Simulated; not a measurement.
Each is relaxed and computed with PBEsol (plane waves, PAW). Which is the only metal?
(A) AlP, P6_422 (Al on 3c, P on 3d)
(B) CoP, CsCl type
(C) CaO, CsCl type
(D) MgO, CsCl type

B, CoP, CsCl type. CoP: metal; AlP: gap 0.84 eV (indirect); MgO: gap 2.47 eV (indirect); CaO: gap 2.69 eV (indirect). Constructed cells (a structure type filled with these elements, in neither database checked): CoP, CsCl type. Typed or built starts, not in the databases checked: AlP, P6_422 (Al on 3c, P on 3d). Not the usual ambient phase: AlP, P6_422 (Al on 3c, P on 3d); MgO, CsCl type; CaO, CsCl type. Began spin-polarised and lost the moments: CoP, CsCl type. Unstable at this level: MgO, CsCl type; CaO, CsCl type. All cells were relaxed under the symmetry of their starts (and spin orders); stability against distortions was not tested throughout.

Potentials: the earlier of the program's two PAW sets. The files were generated under PBE; for other functionals the program regenerates the frozen cores, and for LDA and PBEsol the local potential too.
